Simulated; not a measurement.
Relaxed-ion elastic tensor of LaAs (rock salt, Fm-3m) in GPa (Voigt order), PBE in a plane-wave PAW code; density 5.97 g/cm³, 29.71 Å³ per atom.

```
 149  23.2  23.2   0.0   0.0   0.0
23.2   149  23.2   0.0   0.0   0.0
23.2  23.2   149   0.0   0.0   0.0
 0.0   0.0   0.0  28.7   0.0   0.0
 0.0   0.0   0.0   0.0  28.7   0.0
 0.0   0.0   0.0   0.0   0.0  28.7
```

### Question
Is the crystal mechanically stable?

### Answer
Yes: the smallest eigenvalue of C is 28.7 GPa.

### Question
Work out the Voigt, Reuss and Hill averages.

### Answer
K_V = 65.0, K_R = 65.0, K_H = 65.0; G_V = 42.3, G_R = 36.6, G_H = 39.4 GPa.

### Question
Give Young's modulus, Poisson's ratio, Pugh's ratio and the universal anisotropy index.

### Answer
E = 9KG/(3K + G) = 98.4 GPa; ν = 0.25; K/G = 1.65 (brittle by the Pugh limit of 1.75); A_U = 5G_V/G_R + K_V/K_R − 6 = 0.77.

### Question
Estimate the sound speeds and the Debye temperature.

### Answer
v_l = √((K + 4G/3)/ρ) = 4440 m/s, v_t = √(G/ρ) = 2570 m/s, mean 2850 m/s; Θ = (h/k)(3n/4πV)^(1/3) v_m = 274 K.

### Question
Give the Zener ratio and Young's modulus along [100], [110] and [111].

### Answer
A = 2C44/(C11 − C12) = 0.46; 1/E = S11 − 2(S11 − S12 − S44/2)Γ with Γ = 0, 1/4, 1/3 gives 142, 85.0, 75.0 GPa.

### Question
Solve the Christoffel equation for the three sound speeds along [100], [110], [111].

### Answer
Eigenvalues of C_ijkl n_j n_l equal ρv². In km/s, slowest first: [100] 2.19, 2.19, 4.99; [110] 2.19, 3.24, 4.38; [111] 2.93, 2.93, 4.16.

The workflow started from a Materials Project entry (that database holds measured and hypothetical structures alike); the Crystallography Open Database files this formula in space group No. 225, but the cells were not matched. Whether it is the stable phase at ambient conditions was not checked. The PBE relaxation kept the symmetry of its start; of distortions, only those at the zone centre were tested. A small band overlap can be real or an error of a semilocal functional. As this level gives no gap, shear constants depend on the k-mesh and smearing (Fermi–Dirac, 0.1 eV here). Scalar-relativistic: spin–orbit coupling is off unless named, which matters more the heavier the elements.

Potentials: the later of the program's two PAW sets.
